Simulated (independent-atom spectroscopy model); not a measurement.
# TiNi: microprobe k-ratios

Material: TiNi, density 6.458 g/cm³ (from a cell in the Crystallography Open Database). Simulated microprobe data: single-scattering Monte Carlo (8000 tracks, Dirac elastic cross sections, Joy-Luo stopping), k-ratios against notional pure-element standards, absorption on the way out, no fluorescence or Coster-Kronig feeding. H to Be give no line.

Beam 15 keV at normal incidence, take-off angle 52.5°.

```csv
line,mass share (%),k-ratio,k / mass fraction,escaping fraction,mean depth (nm)
Ti Kα,44.9,0.439,0.98,0.97,220
Ni Kα,55.1,0.545,0.99,0.98,180
```

Run: 0.61 s of CPU time on 1 thread of Intel(R) Xeon(R) Processor @ 2.60GHz (shared host), peak memory 0.87 GiB. The time includes the standards where they had not yet been cached.
